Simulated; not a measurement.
CdSnN2:
Space group R-3m, hexagonal axes (No. 166); a = b = 3.2502 Å, c = 16.5775 Å, α = β = 90.00°, γ = 120.00°

| atom | site | symmetry | x | y | z |
|---|---|---|---|---|---|
| Cd | 3a | -3m | 0.0000 | 0.0000 | 0.0000 |
| Sn | 3b | -3m | 0.0000 | 0.0000 | 0.5000 |
| N | 6c | 3m | 0.0000 | 0.0000 | 0.2388 |
(The calculation used a cell of 4 atoms; values per cell refer to that cell.)

Relaxed with PBEsol.

Q: Which orbitals make up the states near the Fermi level at the PBEsol level (PAW)?

A: Within 0.5 eV of the Fermi level: N 2p 90 %. Projections are on Löwdin-orthogonalised atomic valence shells; empty p or d shells of many metals are not among them.

Q: Tabulate the density of states.

A: States/eV per cell of 4 atoms, in 0.25 eV bins, energy from the Fermi level.

```csv
E (eV),total,N 2p,Cd 4d,Sn 5p
-7.85,9.00,0.59,8.07,0.16
-7.60,10.96,0.52,10.17,0.09
-7.35,8.23,0.31,7.66,0.06
-7.10,1.52,0.04,1.45,0.00
-6.85,0.24,0.08,0.08,0.00
-6.60,1.12,0.33,0.43,0.02
-6.35,1.99,0.58,0.76,0.03
-6.10,1.25,0.44,0.35,0.02
-5.85,1.32,0.53,0.26,0.06
-5.60,1.44,0.61,0.24,0.10
-5.35,1.54,0.76,0.19,0.21
-5.10,1.77,0.91,0.20,0.27
-4.85,1.69,0.88,0.18,0.25
-4.60,1.51,0.78,0.17,0.22
-4.35,1.20,0.67,0.09,0.14
-4.10,1.29,0.76,0.08,0.15
-3.85,1.25,0.77,0.07,0.15
-3.60,1.34,0.86,0.07,0.18
-3.35,1.47,0.99,0.07,0.21
-3.10,1.99,1.36,0.09,0.26
-2.85,2.31,1.65,0.10,0.28
-2.60,2.25,1.65,0.09,0.26
-2.35,1.81,1.36,0.07,0.20
-2.10,1.75,1.36,0.05,0.16
-1.85,2.35,1.89,0.07,0.16
-1.60,2.28,1.87,0.07,0.15
-1.35,2.22,1.86,0.07,0.12
-1.10,2.54,2.20,0.08,0.10
-0.85,2.49,2.19,0.09,0.07
-0.60,2.58,2.31,0.10,0.05
-0.35,2.25,2.03,0.11,0.02
-0.10,0.67,0.60,0.04,0.00
0.15,0.01,0.00,0.00,0.00
0.40,0.01,0.00,0.00,0.00
0.65,0.02,0.01,0.00,0.00
0.90,0.06,0.02,0.00,0.00
1.15,0.16,0.03,0.00,0.00
1.40,0.24,0.05,0.00,0.01
1.65,0.31,0.07,0.00,0.01
1.90,0.40,0.10,0.00,0.02
2.15,0.49,0.13,0.00,0.03
2.40,0.62,0.17,0.00,0.05
2.65,0.79,0.22,0.00,0.07
2.90,0.91,0.27,0.00,0.08
3.15,1.13,0.32,0.00,0.14
3.40,1.61,0.48,0.01,0.23
3.65,1.64,0.51,0.01,0.23
3.90,1.93,0.61,0.01,0.26
4.15,2.17,0.65,0.01,0.33
4.40,1.57,0.42,0.00,0.29
4.65,1.12,0.27,0.00,0.20
```

The start of the workflow was typed in or built on a structure type; neither database checked (COD, Materials Project) lists it. Whether it is the stable phase at ambient conditions was not checked. The PBEsol relaxation kept the symmetry of its start; of distortions, only those at the zone centre were tested. Its formation energy is positive at this level, so the cell may be metastable or incomplete. Scalar-relativistic: spin–orbit coupling is off unless named, which matters more the heavier the elements.

Potentials: the earlier of the program's two PAW sets. The files were generated under PBE; for other functionals the program regenerates the frozen cores, and for LDA and PBEsol the local potential too.
